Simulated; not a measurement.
Solid C2H6Cl5NbSe: from lattice energy to sublimation

The calculation used DFT PBE+D3(BJ), scalar-relativistic, plane waves, PAW.

Settings: cutoff 420 eV, Γ-centred mesh 4×4×2 on the computed 30-atom cell, Gaussian smearing of 0.02 eV; no spin polarisation.

Relaxed primitive cell: a = 7.20 Å, b = 7.20 Å, c = 10.84 Å, α = 90.00°, β = 90.00°, γ = 111.69°.

The relaxed cell holds 2 C2H6Cl5NbSe at 261.1 Å³ each. Per molecule the crystal lies 1.0658 eV below the molecule frozen in its crystal shape, and that shape lies 0.0176 eV above the relaxed free molecule.

Q: Put the lattice energy together, estimate the enthalpy of sublimation and the cohesive energy density, and say what binds the crystal.

A: E_latt = −1.0658 + 0.0176 = -1.0482 eV = -101.1 kJ/mol: the molecule pays 1.7 % of its binding as strain. For rigid molecules with classical lattice modes the gas has 3 RT of translation and rotation plus RT of pV, the crystal 6 RT in its lattice modes, so ΔH_sub ≈ −E_latt − 2RT = 101.1 − 5.0 = 96.1 kJ/mol at 298 K (a solid that melts lower is measured colder, with a smaller RT term). The cohesive energy density is −E_latt per molar volume, 101.1 kJ/mol / 157.2 cm³/mol = 643 MPa, and its root, 25 MPa^½, is the solid's counterpart of a solubility parameter (the liquid's is smaller). The D3 term adds -1.042 eV between molecules, 98 % of the binding at this geometry: the functional alone binds little or not at all here. The share depends on the functional that the correction is paired with. The Kohn–Sham gap is 2.16 eV in the free molecule, 2.25 eV in the molecule frozen in its crystal shape and 1.63 eV on the crystal's mesh. From the frozen molecule to the crystal it shows a narrowing, by band width and the neighbours' field; the polarisation that lowers true ionisation gaps in solids isn't in these levels.

Quantum lattice modes, thermal expansion and changes of the internal vibrations are left out, each worth up to a few kJ/mol.

Cost: 3 runs of about 21 core-minutes in all, on Arm Neoverse N1 (shared hosts).